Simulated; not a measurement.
# From formation energies to a reaction energy: AlGa3N4

These are results of an electronic-structure code, DFT PBE, scalar-relativistic, plane waves, PAW, not measurements. All cells share a 420 eV cutoff and Γ-centred k meshes spaced at most about 0.3 Å⁻¹ (2π included). No spin polarisation.

Formation energies are uncorrected and refer to the elements' standard structures at the same level (N₂ as a molecule).

These are static total energies at zero pressure.

A trial structure of AlGa3N4 (reached from: Al and Ga ordered on rock salt sites; relaxed: space group P4/mmm (No. 123), a = 2.984 Å, c = 8.457 Å) has a formation energy of -0.251 eV/atom. At its composition the lowest mixture among the elements and 8 reference phases computed alike (others may be missing) consists of these:

```
       phase             source  ΔE_f (eV/atom)
AlN (P6_3mc)                COD          -1.368
GaN (P6_3mc)  Materials Project          -0.443
```

Q: Write the balanced decomposition and find its energy per atom, per formula unit and per mole of formula units.

A: Balancing Al, Ga and N gives AlGa3N4 → AlN + 3 GaN. The left side holds 8 atoms, and the products take 2/8 (AlN) and 6/8 (GaN) of them. The mixture therefore lies at 2/8 × (-1.368) + 6/8 × (-0.443) = -0.674 eV/atom. The reaction energy is -0.674 − (-0.251) = -0.423 eV/atom. Times 8 atoms that is -3.384 eV per AlGa3N4, and times 96.485 it is -327 kJ per mole of AlGa3N4. Decomposition is downhill, so the trial structure is unstable against this mixture.
